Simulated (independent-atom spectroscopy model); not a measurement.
## Photoelectron survey of Ti₂FeS₄

Material: Ti₂FeS₄, density 3.803 g/cm³ (from a cell in the Crystallography Open Database). Simulated survey. Each area is atoms × Dirac-Hartree-Slater cross section × dipole angular factor (unpolarised light) × TPP-2M mean free path, with flat transmission and tabulated elemental binding energies, so there are no chemical shifts. The TPP-2M gap parameter is set to 0, which shortens the paths if the solid is an insulator. Listed are full shells bound by more than 14 eV, with kinetic energy above 150 eV and area above 1 % of the strongest (a doublet is listed only if both partners pass the cuts on binding and kinetic energy, and then whole if its stronger partner passes 1 %); Auger lines and the 2s levels of N, O and F are left out, and shallow levels are bands in real solids.

Conditions: photon energy 1486.7 eV, 54.7° between source and analyser.

Peaks as binding energy (eV) (assignment, relative intensity): 32.6 (Ti 3p, 20.6), 52.7 (Fe 3p, 20.9), 58.7 (Ti 3s, 11.9), 91.3 (Fe 3s, 9.2), 162.5 (S 2p3/2, 52.3), 163.6 (S 2p1/2, 26.7), 230.9 (S 2s, 65.9), 453.8 (Ti 2p3/2, 100.0), 460.2 (Ti 2p1/2, 51.4), 560.9 (Ti 2s, 59.2), 706.8 (Fe 2p3/2, 83.2), 719.9 (Fe 2p1/2, 42.6), 844.6 (Fe 2s, 31.6).

**Question.** How do the shares of the listed intensity compare with the atomic fractions?

**Answer.** Ti: 42.2 % of the intensity, 28.6 % of the atoms; Fe: 32.6 % of the intensity, 14.3 % of the atoms; S: 25.2 % of the intensity, 57.1 % of the atoms. Subshell cross sections and mean free paths differ from peak to peak.
